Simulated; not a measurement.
Na2CrO4 in space group Cmcm (No. 63; Pearson symbol oS28) at seven volumes, r²SCAN in a plane-wave PAW code, shape and atoms relaxed at each. One row is withheld.

```tsv
V (Å³/atom)	P (GPa)	gap on the k-mesh (eV)
12.306	?	?
12.712	3.16	3.11
13.118	1.44	3.11
13.524	0.00	3.12
13.929	-1.19	3.12
14.335	-2.18	3.13
14.741	-2.99	3.13
```

### Question
Fit the shown pressures and predict the withheld one.

### Answer
P = (3/2)B₀(x^(7/2) − x^(5/2))[1 + (3/4)(B′ − 4)(x − 1)] with x = (V₀/V)^(2/3). Least squares on the six rows gives V₀ = 13.524 Å³/atom, B₀ = 43.5 GPa, B′ = 5.21. At V = 12.306, x = 1.0649 and P = 5.25 GPa. The run itself gave 5.22 GPa.

### Question
Do the same for the gap.

### Answer
A parabola in y = ln(V/V₀) gives E_g = 3.12 + (0.2)y + (0)y² eV; at y = -0.0944 that is 3.10 eV. The run gave 3.10 eV.

The first step of the workflow began from a Materials Project structure, measured or hypothetical; the Crystallography Open Database files this formula in space group No. 63, but the cells were not matched. Its standing as an ambient phase is unchecked. Symmetry was held in the r²SCAN relaxation; its stability against distortions is not shown here. The run is not spin-polarised. No Hubbard U is applied.

Potentials: the later of the program's two PAW sets.
